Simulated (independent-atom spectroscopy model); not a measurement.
X-ray reflectivity of CeO₂ / SiC

Model calculation of the specular X-ray reflectivity by Parratt recursion with Névot-Croce roughness and Henke factors; no beam divergence or background; θ is the grazing angle of incidence, not 2θ. Photon energy 8047.8 eV; layers from the top.

```
layer  density (g/cm³)  thickness (nm)  roughness of its top (nm)
 CeO₂             7.02            11.2                       0.78
  SiC             3.21       substrate                       0.58
```

```
θ (°)  log₁₀ R
  0.1    -0.04
 0.15    -0.06
  0.2    -0.09
 0.25    -0.13
  0.3    -0.26
 0.35    -0.43
  0.4    -0.72
 0.45    -1.19
  0.5    -1.86
 0.55    -2.29
  0.6    -2.11
 0.65    -2.06
  0.7    -2.17
 0.75    -2.43
  0.8    -2.87
 0.85    -3.49
  0.9    -3.59
 0.95    -3.28
    1    -3.16
 1.05    -3.21
  1.1    -3.40
 1.15    -3.76
  1.2    -4.38
 1.25    -5.03
  1.3    -4.47
 1.35    -4.19
  1.4    -4.14
 1.45    -4.24
  1.5    -4.49
 1.55    -4.96
  1.6    -5.96
 1.65    -6.05
  1.7    -5.32
 1.75    -5.10
  1.8    -5.10
 1.85    -5.24
  1.9    -5.55
 1.95    -6.09
    2    -7.18
 2.05    -6.62
  2.1    -6.17
 2.15    -6.04
  2.2    -6.08
 2.25    -6.25
  2.3    -6.57
 2.35    -7.06
  2.4    -7.46
 2.45    -7.25
  2.5    -7.04
 2.55    -7.00
```

The reflectivity stays below one half from 0.35° on. Away from its ends the grid shows 6 minima deeper than 0.02 in log₁₀ R, and log₁₀ R is -7.0 at 2.55°.
